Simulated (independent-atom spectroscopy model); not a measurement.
MgPd₂: microprobe k-ratios

Material: MgPd₂, density 8.572 g/cm³ (from a DFT-relaxed cell). Simulated microprobe data: single-scattering Monte Carlo (8000 tracks, Dirac elastic cross sections, Joy-Luo stopping), k-ratios against notional pure-element standards, absorption on the way out, no fluorescence or Coster-Kronig feeding. H to Be give no line.

Beam 10 keV at normal incidence, take-off angle 40°.

```tsv
line	mass share (%)	k-ratio	k / mass fraction	escaping fraction	mean depth (nm)
Mg Kα	10.3	0.0903	0.88	0.64	100
Pd Lα	89.7	0.852	0.95	0.94	90
```

Run: 0.39 s of CPU time on 1 thread of Intel(R) Xeon(R) Processor @ 2.60GHz (shared host), peak memory 0.87 GiB. The time includes the standards where they had not yet been cached.
